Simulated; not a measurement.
The end point of a relaxation of FeCo. Computed with PBE (plane waves to 420 eV, PAW, scalar-relativistic).

```
CELL_PARAMETERS angstrom
      2.84502     0.00000     0.00000
      0.00000     2.84502     0.00000
      0.00000     0.00000     2.84502
ATOMIC_POSITIONS crystal
  Fe 0.00000 0.00000 0.00000
  Co 0.50000 0.50000 0.50000
```

Find the space group and the Wyckoff positions (tolerance 0.01 Å).

Space group Pm-3m (No. 221); a = b = c = 2.8450 Å, α = β = γ = 90.00°

```
atom  site  symmetry       x       y       z
----  ----  --------  ------  ------  ------
Fe      1a      m-3m  0.0000  0.0000  0.0000
Co      1b      m-3m  0.5000  0.5000  0.5000
```

This is the CsCl type.

Give the shortest distances between elements (the closest pairs, up to four, under 3.6 Å).

Co–Fe 2.46 Å; Fe–Fe 2.85 Å; Co–Co 2.85 Å.

```json
{
 "volume_per_atom": "11.51 Å³",
 "density": "8.28 g/cm³",
 "band_gap": "no gap (metallic)",
 "Density of states at the Fermi level": "about 0.69 states/eV/atom (0.05 eV Fermi–Dirac broadening, 16×16×16 k-mesh)",
 "magnetic_moment": "net 2.27 μB/atom, ferromagnetic"
}
```

Spin state reached: ferromagnetic (net 2.27 μB/atom), from parallel starting moments; other spin orders were not run from this start.

The run could not lose the symmetry of its start; a randomly shaken copy of 2 atoms returns to this structure.

All atoms sit on sites fixed by symmetry, so only the cell could relax.
